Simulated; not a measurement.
# GdN, first-principles data

GdN:
```
GdN
1.0
    2.98734     0.00000     0.00000
    0.00000     2.98734     0.00000
    0.00000     0.00000     2.98734
Gd N
1 1
Direct
  0.00000   0.00000   0.00000
  0.50000   0.50000   0.50000
```
The run is spin-polarised; directions of the spins, atom by atom: ↑ 0.

Space group Pm-3m (No. 221), CsCl type; conventional cell a = b = c = 2.987 Å, α = β = γ = 90.00°.

Method: the unnamed program at the PBEsol level (PAW). The cell and atoms are relaxed at this level. Other levels are named where they apply.

### Cell and energy

```json
{
  "volume_per_atom": "13.33 Å³",
  "density": "10.67 g/cm³",
  "Formation energy from the elements (no fitted shifts)": "-0.92 eV/atom"
}
```

### Electronic structure

```json
{
 "electronic_character": "metallic (no gap)",
 "Density of states at the Fermi level": "0.19 states/eV per atom (mean over ±0.08 eV)"
}
```

### Magnetism

```json
{
  "magnetic_order": "ferromagnetic",
  "net_moment": "3.49 μB per atom"
}
```

### Mechanics

```json
{
  "Bulk modulus (Birch–Murnaghan fit)": "157 GPa",
  "Pressure derivative B′": "4.2",
  "Elastic constants (relaxed ions, GPa)": "C11 = 422, C12 = 25.2, C44 = -58.5",
  "mechanical_stability": "unstable (C has a negative eigenvalue)"
}
```

A made-up cell: these elements were put on the sites of a structure type; neither database checked (COD, Materials Project) lists it. COD files the formula under space group No. 225. Whether it is the stable phase at ambient conditions was not checked. Symmetry was held in the PBEsol relaxation. Spin order of the final state: ferromagnetic, chosen from 3 collinear starts compared on coarse meshes (ties went to the first, and starts can fall back to one state), not a proven ground state. The 4f shell is in the valence, and the state reached may lie above the lowest one. No Hubbard U is applied. As this level gives no gap, shear constants depend on the k-mesh and smearing (Fermi–Dirac, 0.1 eV here). The references are the lowest solids computed at this level, not always the standard phases (solids in place of the gases). Spin–orbit coupling is left out wherever it is not named.

Potentials: the earlier of the program's two PAW sets. The files were generated under PBE; for other functionals the program regenerates the frozen cores, and for LDA and PBEsol the local potential too.
